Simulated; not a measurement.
B:
```
CELL_PARAMETERS angstrom
      2.91652     0.00000     0.00000
      0.00000     5.05522     0.00000
      0.00000     0.00000    26.00000
ATOMIC_POSITIONS crystal
  B  0.00000 0.32793 0.50000
  B  0.00000 0.67207 0.50000
  B  0.50000 0.16229 0.50000
  B  0.50000 0.50000 0.50000
  B  0.50000 0.83771 0.50000
```
Free-standing layer in the xy plane with vacuum along z and no interaction between images.

In-plane strain on the r²SCAN+D4-relaxed layer, atoms relaxed; r²SCAN+D4 (plane waves, PAW). Strained cells keep their symmetry and size, so buckling under compression is not allowed; words on stability below refer to the unstrained layer. Work functions are from a 20 × 12 k-mesh; for the unstrained layer the Fermi level lies 4.94 eV below vacuum on this mesh and 4.97 eV below it in the density-of-states run on a 32 × 18 mesh, so changes of a few hundredths of an eV are not resolved.

```csv
strain x / y (%),ΔE (meV/atom),tension xx (N/m),tension yy (N/m),work function (eV)
-4 / -4,79.8,-12.41,-11.21,4.87
-2 / -2,19.2,-5.61,-5.25,4.93
-1 / 0,2.1,-2.25,-0.37,4.97
0 / -1,1.9,-0.30,-2.15,4.90
0 / 0,0.0,0.01,0.00,4.94
0 / 1,1.8,0.33,1.95,4.97
1 / 0,2.0,2.17,0.26,4.90
2 / 2,17.3,4.69,4.36,4.96
4 / 4,66.6,8.70,7.97,4.97
```

Space group Pmmm (β12 borophene-type). The layer was typed in or built on a layer type; whether it exists free-standing was not checked. It is flat by the symmetry kept. The cell was relaxed with r²SCAN+D4 under the symmetry of its start; its stability against distortions is not shown here.

Potentials: the later of the program's two PAW sets.
